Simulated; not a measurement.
MoS$_{2}$ (space group P6_3/mmc)

```
CELL_PARAMETERS angstrom
      3.17306     0.00000     0.00000
     -1.58653     2.74795     0.00000
      0.00000     0.00000    24.87141
ATOMIC_POSITIONS crystal
  Mo 0.66667 0.33333 0.87505
  Mo 0.33333 0.66667 0.12495
  Mo 0.66667 0.33333 0.37500
  Mo 0.33333 0.66667 0.62500
  S  0.33333 0.66667 0.93759
  S  0.66667 0.33333 0.06241
  S  0.33333 0.66667 0.43755
  S  0.66667 0.33333 0.56245
  S  0.66667 0.33333 0.68755
  S  0.33333 0.66667 0.31245
  S  0.66667 0.33333 0.18750
  S  0.33333 0.66667 0.81250
```

Equation-of-state scan: isotropic scaling of the cell above, V₀ being its volume. The atoms relax within the cell's symmetry.

Method: r2SCAN+rVV10 (plane waves to 500 eV, PAW, scalar-relativistic). k mesh 10×10×2 (Γ-centred), Fermi-Dirac smearing 0.05 eV. Compression counts positive. The relaxing atoms change the space group within the scan (P-3m1 at V/V₀ = 1.036), so nothing is fitted. MoS2 is run without spin polarisation. MoS2 was relaxed with its symmetry unable to fall. The relaxation of MoS2 began in P-3m1 and ended in this group.

At one point of the scan the stress tensor (GPa) is:

```
   2.56     0.00     0.00
   0.00     2.56     0.00
   0.00     0.00     0.63
```

### Question
Which point is it?
A) V/V₀ = 0.952
B) V/V₀ = 0.964
C) V/V₀ = 0.940
D) V/V₀ = 0.976

### Answer
D, V/V₀ = 0.976

(A scan under strain: stresses follow from slopes of the energy per volume, elastic moduli from its curvatures.)
